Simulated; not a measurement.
AlH3:
```
CELL_PARAMETERS angstrom
      2.17197     1.25399     3.92429
     -2.17197     1.25399     3.92429
      0.00000    -2.50798     3.92429
ATOMIC_POSITIONS crystal
  Al 0.50000 0.50000 0.50000
  Al 0.00000 0.00000 0.00000
  H  0.40264 0.75000 0.09736
  H  0.59736 0.25000 0.90264
  H  0.09736 0.40264 0.75000
  H  0.90264 0.59736 0.25000
  H  0.75000 0.09736 0.40264
  H  0.25000 0.90264 0.59736
```

Relaxed with PBEsol.

Q: Decompose the optical modes at the zone centre into irreducible representations, and say which are infrared and Raman allowed.

A: Point group -3m: Γ_opt = A1g + 2A1u + 2A2g + 2A2u + 3Eg + 4Eu. Infrared: A2u, Eu. Raman: A1g, Eg.

Q: Assign frequencies (DFPT, PBEsol (plane waves, PAW); without the LO–TO term).

A: Eu 288, A1u 357, A2u 525, Eg 545, Eu 591, A1g 838, A2g 846, Eu 896, A1u 989, Eg 1039, Eg 1521, A2u 1673, Eu 1714, A2g 1937 cm⁻¹.

Space group R-3c. The first step of the workflow began from a Materials Project structure, measured or hypothetical; the Crystallography Open Database files this formula in space group No. 167, but the cells were not matched. Whether it is the stable phase at ambient conditions was not checked. The cell was relaxed with PBEsol under the symmetry of its start; phonons on a q-mesh show no instability.

Potentials: the later of the program's two PAW sets.
